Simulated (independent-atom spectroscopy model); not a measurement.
Simulated: angle-resolved photoelectron peak ratio of a uniform film on a substrate, with effective attenuation lengths from TPP-2M inelastic mean free paths (nominal band gaps) corrected for elastic scattering by the single-scattering albedo, Dirac-Hartree-Slater cross sections, magic-angle geometry in the dipole approximation. Angles are from the surface normal. Film LiF (2.54 g/cm³) on SiO₂ (2.2 g/cm³), photon energy 1486.7 eV, peaks F 1s (film) and O 1s (substrate).

Attenuation lengths: 2.98 nm for the film peak in the film, 3.46 nm for the substrate peak in the film and 2.59 nm in the substrate.

Question: The model is R = R∞·[1 − exp(−d/(L_f cos θ))]/exp(−d/(L_s cos θ)), with L_f and L_s the lengths of the film and substrate peaks in the film, and R∞ = 2.336 the ratio of the two bulk signals. How thick is the film?

| emission angle (°) | film/substrate ratio |
| --- | --- |
| 0 | 8.99 |
| 10 | 9.26 |
| 20 | 10.1 |
| 30 | 12.0 |
| 40 | 15.6 |
| 45 | 18.8 |
| 50 | 23.8 |
| 55 | 32.3 |

Answer: d = 5.3 nm. At normal emission 1 − exp(−d/L_f) = 0.831 and exp(−d/L_s) = 0.216, which gives R ≈ 8.99.
